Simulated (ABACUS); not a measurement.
Set-up for a self-consistent single point of SnSe (Pnma, 8 atoms in the cell; from Materials Project mp-691, changed as shown).

```xyz
8
Lattice="11.4312 0.0000 0.0000 0.0000 4.0437 0.0000 0.0000 0.0000 4.6069" Properties=species:S:1:pos:R:3 pbc="T T T"
Sn     7.0735     3.0328     1.7347
Sn     4.3577     1.0109     2.8722
Sn    10.0733     1.0109     4.0382
Sn     1.3579     3.0328     0.5687
Se     1.6981     1.0109     2.3457
Se     9.7331     3.0328     2.2612
Se     4.0175     3.0328     0.0423
Se     7.4137     1.0109     4.5646
```

All values come from this method and carry its errors: LDA (PW92), numerical atomic orbitals TZDP (confined pseudo-atomic orbitals with Gaussian additions; energy shift 0.01 Ry), PseudoDojo 0.4 standard norm-conserving LDA (tails mended) pseudopotentials (ABACUS).

ABACUS settings:

| key | value |
|---|---|
| basis | TZDP numerical atomic orbitals, energy shift 0.01 Ry |
| KPT | Gamma 2 4 4 0 0 0 |
| basis_type | lcao |
| dft_functional | PWLDA |
| ecutwfc | 100 Ry |
| smearing_method | fd |
| smearing_sigma | 0.00367493 Ry |
| potentials | PseudoDojo 0.4 standard norm-conserving LDA (tails mended) |
| symmetry | 1 |
| symmetry_prec | 1e-05 |
| ks_solver | genelpa |
| scf_nmax | 100 |
| scf_thr | 1.0e-06 |
| mixing_type | pulay |
| mixing_beta | 0.4 |

Q: Estimate, at this level of theory: gap on the k-point mesh, pressure and largest force (vector length).

A: The run gave:

Gap on the k-point mesh: 0.98 eV
Pressure: 0.09 GPa
Largest force (vector length): 0.454 eV/Å

Gaps are taken between levels on the mesh.

For comparison: a first run was changed to give this one (lattice scaled by 0.98), and from it to this one the free energy goes down by 16.1 meV/atom, the pressure goes from -3.03 to 0.09 GPa, the largest force goes from 0.103 to 0.454 eV/Å and the gap on the mesh goes from 1.097 to 0.984 eV.

The atom-centred basis is finite, which shifts total energies, pressures, gaps and forces against plane waves. The structure comes from a collection of computed structures, made at another level of theory; the collection holds predicted forms beside known ones.

Cost on one core: around 80 core-seconds (rough).

The atomic orbitals were generated for these runs; they are not ABACUS's published sets and were checked against plane waves on a few crystals only.

“Tails mended”: in these copies of the files the far tail of each local potential was reset to the Coulomb form.
